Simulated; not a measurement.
MgAl₃N₃O in space group Pm (No. 6; Pearson symbol mP8) at seven volumes, DFT-r²SCAN with PAW potentials, shape and atoms relaxed at each. One row is withheld.

```tsv
V (Å³/atom)	P (GPa)	gap on the k-mesh (eV)
9.892	19.58	3.06
10.219	12.07	2.85
10.545	5.59	2.65
10.871	0.00	2.48
11.197	?	?
11.523	-8.93	2.17
11.849	-12.45	2.03
```

Q: Fit the shown pressures and predict the withheld one.

A: P = (3/2)B₀(x^(7/2) − x^(5/2))[1 + (3/4)(B′ − 4)(x − 1)] with x = (V₀/V)^(2/3). Least squares on the six rows gives V₀ = 10.872 Å³/atom, B₀ = 172 GPa, B′ = 3.97. At V = 11.197, x = 0.9806 and P = -4.78 GPa. The run itself gave -4.80 GPa.

Q: Do the same for the gap.

A: A parabola in y = ln(V/V₀) gives E_g = 2.48 + (-5.6)y + (5)y² eV; at y = 0.0295 that is 2.32 eV. The run gave 2.32 eV.

The start of the workflow was typed in or built on a structure type; neither database checked (COD, Materials Project) lists it. Its standing as an ambient phase is unchecked. Symmetry was held in the r²SCAN relaxation; its stability against distortions is not shown here.

Potentials: the earlier of the program's two PAW sets. The files were generated under PBE; for other functionals the program regenerates the frozen cores, and for LDA and PBEsol the local potential too.
